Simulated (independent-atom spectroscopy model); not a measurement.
**X-ray reflectivity of Si / Zr / La / Rh / MgO**

Simulated: specular X-ray reflectivity by Parratt recursion with Névot-Croce roughness and Henke factors; no beam divergence or background; θ is the grazing angle of incidence, not 2θ. Photon energy 8047.8 eV; layers from the top.

```
layer  density (g/cm³)  thickness (nm)  roughness of its top (nm)
   Si             2.08            5.45                       0.96
   Zr             5.62            9.75                       0.18
   La             5.94               2                       0.14
   Rh            11.21            1.68                        0.5
  MgO             3.58       substrate                       0.32
```

```
θ (°)  log₁₀ R
  0.1    -0.01
 0.15    -0.02
  0.2    -0.03
 0.25    -0.06
  0.3    -0.17
 0.35    -0.59
  0.4    -1.69
 0.45    -2.00
  0.5    -1.79
 0.55    -1.68
  0.6    -1.71
 0.65    -2.01
  0.7    -2.74
 0.75    -2.69
  0.8    -2.21
 0.85    -2.12
  0.9    -2.29
 0.95    -2.69
    1    -3.11
 1.05    -2.94
  1.1    -2.75
 1.15    -2.70
  1.2    -2.77
 1.25    -2.93
  1.3    -3.17
 1.35    -3.43
  1.4    -3.42
 1.45    -3.24
  1.5    -3.17
 1.55    -3.23
  1.6    -3.46
 1.65    -3.85
  1.7    -4.15
 1.75    -3.96
  1.8    -3.78
 1.85    -3.76
  1.9    -3.91
 1.95    -4.24
    2    -4.86
 2.05    -5.13
```

The reflectivity stays below one half from 0.35° on. Away from its ends the grid shows 5 minima deeper than 0.02 in log₁₀ R, and log₁₀ R is -5.1 at 2.05°.
